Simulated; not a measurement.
**Structures of Ba$_{3}$Al: which is lowest?**

Plane-wave DFT with scalar-relativistic PAW potentials, cutoff 420 eV, Γ-centred meshes chosen by cell and gap, Gaussian smearing with energies taken to zero width. Every cell was relaxed (cell and atoms) in a run of its own, within the symmetry of its start. Functional: PBEsol.

Relaxed structures (starts from databases or built by putting these elements on another compound's sites):
A. Fm-3m, 4 atoms in the computed cell, a = 8.421 Å; sites (symmetry × multiplicity) Al m-3m × 4, Ba -43m × 8 + m-3m × 4; start: built
B. P6_3/mmc, 8 atoms in the computed cell, a = 7.924 Å, c = 5.877 Å; sites (symmetry × multiplicity) Al -6m2 × 2, Ba mm2 × 6; start: built
C. Pm-3m, 4 atoms in the computed cell, a = 5.441 Å; sites (symmetry × multiplicity) Al m-3m × 1, Ba 4/mm.m × 3; start: built

Task: Rank them by energy. Could pressure change the order?

Result:
| structure | group | E − E(lowest) (meV/atom) | V (Å³/atom) | gap on mesh (eV) |
| --- | --- | --- | --- | --- |
| B | P6_3/mmc | 0.0 | 39.94 | 0.00 |
| C | Pm-3m | 59 | 40.28 | 0.00 |
| A | Fm-3m | 62 | 37.32 | 0.00 |

B is lowest, 59 meV/atom under C. A is denser by 2.62 Å³/atom, so pressure favours it: ΔE/ΔV, with ΔE in eV and 1 eV/Å³ = 160.2 GPa, gives about 3.8 GPa for equal enthalpy if both cells were rigid, a rough figure since the two compress differently. Other structures may lie lower than all of these, and vibrations aren't counted.

Spin-orbit coupling is left out, which matters for the bands of heavy elements.

Cost: 3 timed runs behind this (PBEsol cell relaxation; inputs of 4 to 8 atoms) took 21 to 91 s of wall time each, on 1 to 2 threads of various Arm Neoverse processors. Launch command of the longest: `dft run input.yaml --threads 2 --pin off --max-ram 5120MiB --backend cpu --events-out ev --progress --plain --runs-dir out`. The hosts were shared, so the times are rough. The program was a development build.
